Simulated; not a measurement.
Input file for the program:

Input:
```yaml
crystal:
  lattice:
    - [0.0, 2.311778, 2.311778]
    - [2.311778, 0.0, 2.311778]
    - [2.311778, 2.311778, 0.0]
  atoms:
    - { symbol: N, position: [0.75, 0.75, 0.75], spin: 0.0 }
    - { symbol: V, position: [0.0, 0.0, 0.0], spin: 2.0 }
kpoints:
  mp_grid: { grid: [9, 9, 9] }
basis: { xc_grid: 2 }
hamiltonian:
  xc: pbesol
  pseudopotentials: { kind: paw }
magnetization: { spin_polarized: true }
scf:
  occupations: { method: gaussian, width: 0.05 }
relax:
  f_tol: 0.02
  max_steps: 150
  cell: {}
output: { eigenvalues: true, populations: true }
```

Output (shortened):

```
Pseudopotential: N, paw, valence charge 5
Pseudopotential: V, paw, valence charge 13
Functional definition: PBEsol
Crystal: 2 atoms, lattice volume = 24.710 Å³
Basis set: ecut = 420 eV, 531 PW (Γ), exchange–correlation on 48×48×48 points (8 copies of the dense FFT grid, shifted against one another)
Bands: 14, of which v1, the nominal top of the filled ones, is band 9 counted from 1 (8 counted from 0)
Symmetry: 24 space group operations
Space group: F-43m (ITA 216), of the structure as read, at distance tolerance 2.9e-5 Å
k-points: 35 of 729 (time reversal used)
Starting moments: Σ|m| = 2 μB on 1 of 2 sites
Mixer restart at iter 1: flushing history
Mixer restart at iter 4: flushing history
SCF 1 converged in 13 iterations: F = -3265.345230 eV  dr2 = 1.62e-11
relax step   1: F+E_penalty+E_count = -3265.34523017 eV  Δ(F+E_penalty+E_count) = +0.000e0 eV  max|allowed force component| = 2.220e-16 eV/Å  Δτ_max = 0.0000 Å  P = -25.505 GPa  Ω = 24.710 Å³  (13 SCF iters, dr2 threshold 1.00e-7 eV, accepted)
Crystal: 2 atoms, lattice volume = 22.313 Å³
Basis set: ecut = 420 eV, 411 PW (Γ), exchange–correlation on 48×48×48 points (8 copies of the dense FFT grid, shifted against one another)
Starting moments: Σ|m| = 2 μB on 1 of 2 sites; this step starts from the density that it was given
Mixer restart at iter 5: flushing history
Mixer restart at iter 7: flushing history
Mixer restart at iter 9: flushing history
SCF 2 converged in 16 iterations: F = -3265.637749 eV  dr2 = 2.64e-9
relax step   2: F+E_penalty+E_count = -3265.63774947 eV  Δ(F+E_penalty+E_count) = -2.925e-1 eV  max|allowed force component| = 3.747e-16 eV/Å  Δτ_max = 0.0000 Å  P = -12.552 GPa  Ω = 22.313 Å³  energy of the carried Pulay correction = +6.690e-3 eV  (16 SCF …
Crystal: 2 atoms, lattice volume = 20.399 Å³
Mixer restart at iter 3: flushing history
Mixer restart at iter 4: flushing history
Mixer restart at iter 6: flushing history
Mixer restart at iter 8: flushing history
WARN: the starting moments were not kept: the SCF closed with an absolute magnetisation of 3.6e-2 μB, where they sum to 2 μB in size (1 site) …
SCF 3 converged in 21 iterations: F = -3265.675019 eV  dr2 = 2.28e-12
relax step   3: F+E_penalty+E_count = -3265.67501871 eV  Δ(F+E_penalty+E_count) = -3.727e-2 eV  max|allowed force component| = 3.562e-16 eV/Å  Δτ_max = 0.0000 Å  P = +8.838 GPa  Ω = 20.399 Å³  energy of the carried Pulay correction = +1.254e-2 eV  (21 SCF …
Crystal: 2 atoms, lattice volume = 21.059 Å³
the starting moments were not kept: the SCF closed with an absolute magnetisation of 1.4e-1 μB, where they sum to 2 μB in size (1 site) …
SCF 4 converged in 11 iterations: F = -3265.691178 eV  dr2 = 5.14e-10
relax step   4: F+E_penalty+E_count = -3265.69117791 eV  Δ(F+E_penalty+E_count) = -1.616e-2 eV  max|allowed force component| = 3.469e-16 eV/Å  Δτ_max = 0.0000 Å  P = +0.256 GPa  Ω = 21.059 Å³  energy of the carried Pulay correction = +1.047e-2 eV  (11 SCF …
Crystal: 2 atoms, lattice volume = 21.080 Å³
the starting moments were not kept: the SCF closed with an absolute magnetisation of 1.4e-1 μB, where they sum to 2 μB in size (1 site) …
SCF 5 converged in 9 iterations: F = -3265.691129 eV  dr2 = 3.75e-9
relax step   5: F+E_penalty+E_count = -3265.69112909 eV  Δ(F+E_penalty+E_count) = +4.882e-5 eV  max|allowed force component| = 3.377e-16 eV/Å  Δτ_max = 0.0000 Å  P = +0.005 GPa  Ω = 21.080 Å³  energy of the carried Pulay correction = +1.040e-2 eV  (9 SCF …
Crystal: 2 atoms, lattice volume = 21.080 Å³
the starting moments were not kept: the SCF closed with an absolute magnetisation of 1.4e-1 μB, where they sum to 2 μB in size (1 site) …
SCF 6 converged in 12 iterations: F = -3265.686100 eV  dr2 = 6.73e-13
relax step   6: F+E_penalty+E_count = -3265.68609977 eV  Δ(F+E_penalty+E_count) = +5.029e-3 eV  max|allowed force component| = 3.469e-16 eV/Å  Δτ_max = 0.0000 Å  P = -0.407 GPa  Ω = 21.080 Å³  stress off target by 4.07e-1 GPa  SCF on the basis re-selected at …
Crystal: 2 atoms, lattice volume = 21.045 Å³
the starting moments were not kept: the SCF closed with an absolute magnetisation of 1.4e-1 μB, where they sum to 2 μB in size (1 site) …
SCF 7 converged in 9 iterations: F = -3265.686249 eV  dr2 = 7.44e-9
relax step   7: F+E_penalty+E_count = -3265.68624932 eV  Δ(F+E_penalty+E_count) = -1.496e-4 eV  max|allowed force component| = 5.829e-16 eV/Å  Δτ_max = 0.0000 Å  P = +0.005 GPa  Ω = 21.045 Å³  energy of the carried Pulay correction = +1.061e-4 eV  (9 SCF …
Crystal: 2 atoms, lattice volume = 21.045 Å³
the starting moments were not kept: the SCF closed with an absolute magnetisation of 1.3e-1 μB, where they sum to 2 μB in size (1 site) …
SCF 8 converged in 8 iterations: F = -3265.686161 eV  dr2 = 1.04e-11
relax step   8: F+E_penalty+E_count = -3265.68616088 eV  Δ(F+E_penalty+E_count) = +8.844e-5 eV  max|allowed force component| = 5.459e-16 eV/Å  Δτ_max = 0.0000 Å  P =  0.000 GPa  Ω = 21.045 Å³  stress off target by 3.54e-4 GPa  SCF on the basis re-selected at …
the relaxation's final electronic state is not compared with the one that a single-point calculation of its input finds at the relaxed geometry …
SCF converged after 8 iterations
Magnetization: -0.1274 μB (8.9363 up, 9.0637 down)
Absolute magnetization: 0.1399 μB (∫|ρ↑−ρ↓|, with the PAW one-centre terms)
Spin contamination: 0.0003 ħ² per cell (⟨S²⟩ above its minimum at these occupations)
Per-site moments (μB) at R_I (Å): [(0.0049776192863588715, 0.7828226679602072), (-0.0984249445352657, 0.7828226679602072)]
Free energy (F): -3265.686161 eV
Harris-Foulkes:  -3265.686161 eV  (|F-HF|=1.00e-11)
Internal energy: -3265.683709 eV  (E = F + TS)
E sigma→0 (E₀):  -3265.684935 eV
Entropy (-TS):   -0.002452 eV (-1.226 meV/atom)
Fermi energy:    14.389940 eV
--- Per-component energies (eV) ---
  E_band       = -167.805194
  E_kinetic    = 467.842295
  E_local      = -1229.336620  (includes V_loc(G=0)·N_el)
  E_nonlocal   = 0.848342
  E_hartree    = 524.850241
  E_xc         = -189.124897
  E_vxc        = -241.066779  (∫ρ·V_xc dr)
  E_paw        = -1208.472654  (= ΣΔE_a)
  E_vpaw       = -215.793131  (= ΣTr[D̂ρ^β])
  E_aug_tail   = 0.000307  (compensation charges beyond the density's cutoff)
  E_ewald      = -1632.468500
  E_core_change = 0.177778  (= ΣΔE_core)
  E_smearing   = -0.002452  (= −TS)
  E_closure    =  0.000000  (closes the sum)
  Σ components = -3265.686161   (vs F -3265.686161, Δ=0.00e0)
--- Forces (eV/Å), atoms counted from 1 ---
  atom   1  N      0.00000000     0.00000000     0.00000000
  atom   2  V      0.00000000     0.00000000     0.00000000
  max |Σ_I F_I| component: 4.26e-16 eV/Å
--- Stress (GPa, compression-positive) ---
       -0.000354       0.000000       0.000000
        0.000000      -0.000354       0.000000
        0.000000       0.000000      -0.000354
  P = ⅓ Tr σ = -0.0004 GPa (-0.004 kbar)
--- Band table (eV; the first three rows and the last of 70) ---
  k-point 0 ↑: bands = ["-50.2696", "-24.1326", "-24.1326", "-24.1326", "-2.2520", "8.6483", "8.6483", "8.6483", "14.5446", "14.5446", "16.7667", "19.5328", "19.5328", "19.5328"]
  k-point 1 ↑: bands = ["-50.2652", "-24.1702", "-24.1377", "-24.1377", "-2.0972", "8.4341", "8.7338", "8.7338", "14.4740", "14.4740", "17.2804", "19.2173", "19.4673", "19.4673"]
  k-point 2 ↑: bands = ["-50.2539", "-24.2642", "-24.1507", "-24.1507", "-1.7049", "8.0575", "8.9334", "8.9334", "14.4064", "14.4064", "17.4702", "19.1764", "19.1764", "19.4542"]
  k-point 34 ↓: bands = ["-50.3484", "-24.5057", "-24.4271", "-24.3640", "-0.5777", "7.9489", "9.3868", "10.3517", "12.6627", "14.3259", "15.4838", "16.5565", "17.6410", "24.0639"]
--- Relaxed structure (6 steps of the walk, 6 accepted, 2 SCFs on fresh bases) ---
  F+E_penalty+E_count = -3265.68616088 eV   max|allowed force component| = 5.459e-16 eV/Å   (the final SCF, on the basis selected at the relaxed cell)
  cell:  # Å, volume = 21.0454 Å³
    - [0.0, 2.1913351664221414, 2.1913351664221414]
    - [2.1913351664221414, 0.0, 2.1913351664221414]
    - [2.1913351664221414, 2.1913351664221414, 0.0]
  atoms:
    - { symbol: N, position: [0.7499999999999999, 0.7499999999999999, 0.7499999999999999] }
    - { symbol: V, position: [0.0, 0.0, 0.0] }
--- Löwdin populations: 2 sites ---
  site symbol       q [e]    m [muB]
     0      N      5.7228     0.0104
     1      V     12.1705    -0.1380
  spilling = 0.005927 (of n_electrons = 18.000000)
```

Cost: very roughly 60 core-seconds on shared cores.

A made-up cell: these elements were put on the sites of a structure type; the Crystallography Open Database copy checked does not list it. It is not the phase usual at ambient conditions (space group No. 225). The PBEsol relaxation kept the symmetry of its start; its stability against distortions is not shown here. The run starts from 2 μB on V, but the moment nearly vanishes: the absolute magnetization ends at 0.14 μB per cell. No other starting moments were compared, so this weakly magnetic state is not a proven ground state. The cell computed holds one magnetic atom, so no antiferromagnetic order was within reach.

Potentials: the later of the program's two PAW sets.

The program is a plane-wave DFT code.
